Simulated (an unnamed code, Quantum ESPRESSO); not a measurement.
This is a calculation of TiSe for the unnamed code. Atoms were shifted at random by some hundredths of an Å from the given cell, which wasn't relaxed again for these runs.

File input.yaml:

```yaml
crystal:
  lattice:
    - [3.559, 0.0, 0.0]
    - [-1.7795, 3.0821844121, 0.0]
    - [0.0, 0.0, 6.22]
  atoms:
    - { symbol: Se, position: [0.656519, 0.338641, 0.746998] }
    - { symbol: Se, position: [0.33367, 0.659905, 0.248084] }
    - { symbol: Ti, position: [-0.000985, -0.004712, 0.503616] }
    - { symbol: Ti, position: [-0.012692, 0.006095, -0.001275] }
hamiltonian:
  xc: pbesol
  pseudopotentials: { kind: paw }
kpoints:
  mp_grid: { grid: [9, 9, 5] }
scf:
  occupations: { method: fermi_dirac, width: 0.05 }
output:
  forces: true
  stress: true
  eigenvalues: true
```

Potentials or basis: unnamed-code PAW.

Launch:

```sh
$ dft run input.yaml --threads 1 --pin off --max-ram 3584MiB --backend cpu --events-out ev --progress --plain --runs-dir out
```

Question: What does the same run look like in Quantum ESPRESSO 7.5? Potentials or basis there: GBRV 1.5 PBEsol, cutoff 612 eV.

Answer: As run (cutoffs and basis follow the program's own potentials, and thresholds, step limits or extra output files can differ):

The input pw.in:

```
&CONTROL
  calculation = 'scf'
  prefix = 'pwscf'
  outdir = './tmp'
  pseudo_dir = './pseudo'
  tprnfor = .true.
  tstress = .true.
  disk_io = 'nowf'
/
&SYSTEM
  ibrav = 0
  nat = 4
  ntyp = 2
  ecutwfc = 45
  ecutrho = 360
  nbnd = 26
  occupations = 'smearing'
  smearing = 'fd'
  degauss = 0.00367493
/
&ELECTRONS
  conv_thr = 8d-10
  electron_maxstep = 120
  mixing_beta = 0.5
/
ATOMIC_SPECIES
Se    78.9710 se_pbesol_v1.uspp.F.UPF
Ti    47.8670 ti_pbesol_v1.4.uspp.F.UPF
CELL_PARAMETERS angstrom
   3.5590000000    0.0000000000    0.0000000000
  -1.7795000000    3.0821844121    0.0000000000
   0.0000000000    0.0000000000    6.2200000000
ATOMIC_POSITIONS crystal
Se     0.6565190000    0.3386410000    0.7469980000
Se     0.3336700000    0.6599050000    0.2480840000
Ti    -0.0009850000   -0.0047120000    0.5036160000
Ti    -0.0126920000    0.0060950000   -0.0012750000
K_POINTS automatic
9 9 5 0 0 0
```

Potentials or basis: GBRV 1.5 PBEsol.

Launch:

```sh
$ OMP_NUM_THREADS=1 mpirun -n 2 pw.x -nk 2 -in pw.in > pw.out
```

Both were run:

|  | unnamed code | Quantum ESPRESSO |
| --- | --- | --- |
| Pressure | -0.4 GPa | -0.5 GPa |
| Largest force | 0.461 eV/Å | 0.462 eV/Å |
| Energy over the undisturbed cell | 7.4 meV/atom | 7.4 meV/atom |

The unnamed code's pressure holds a Pulay term of +0.02 GPa for its cutoff of 420 eV, which the other run lacks.

The potentials hold 56 and 36 valence electrons a cell.

The unnamed code's potentials were made for PBE.

Where the unnamed code's input types no cutoff or centring, it takes its own default and a Γ-centred mesh.

Pressure is positive in compression.

Wall time with 4 atoms in the input: PBEsol single point in the unnamed code, 36 s on one thread of Intel Xeon at 2.3 GHz. Time covers all that its run computed. The hosts were shared with other jobs. The unnamed code was a development build.
